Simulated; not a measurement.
CdTe:
```cif
data_CdTe
_chemical_formula_sum 'Cd1 Te1'
_space_group_name_H-M_alt 'P 1'
_space_group_IT_number 1
_cell_length_a 4.19326
_cell_length_b 4.19326
_cell_length_c 4.19326
_cell_angle_alpha 60.000
_cell_angle_beta 60.000
_cell_angle_gamma 60.000
loop_
_space_group_symop_operation_xyz
  'x, y, z'
loop_
_atom_site_label
_atom_site_type_symbol
_atom_site_fract_x
_atom_site_fract_y
_atom_site_fract_z
_atom_site_occupancy
Cd1 Cd 0.00000 0.00000 0.00000 1
Te1 Te 0.50000 0.50000 0.50000 1
```

Relaxed with LDA.

**Question.** Decompose the optical modes at the zone centre into irreducible representations, and say which are infrared and Raman allowed.

**Answer.** Point group m-3m: Γ_opt = T1u. Infrared: T1u. Raman: none.

**Question.** Assign frequencies (DFPT, LDA (plane waves, PAW)).

**Answer.** T1u 92 cm⁻¹.

Space group Fm-3m (rock salt). This is a known high-pressure phase of the composition, computed here at zero pressure and temperature. The cell was relaxed with LDA under the symmetry of its start; whether a distortion lowers the energy is not shown. As this level gives no gap, phonon frequencies hold no LO–TO term and depend on the k-mesh and smearing (Fermi–Dirac, 0.1 eV here). Spin–orbit coupling is left out wherever it is not named.

Potentials: the earlier of the program's two PAW sets. The files were generated under PBE; for other functionals the program regenerates the frozen cores, and for LDA and PBEsol the local potential too.
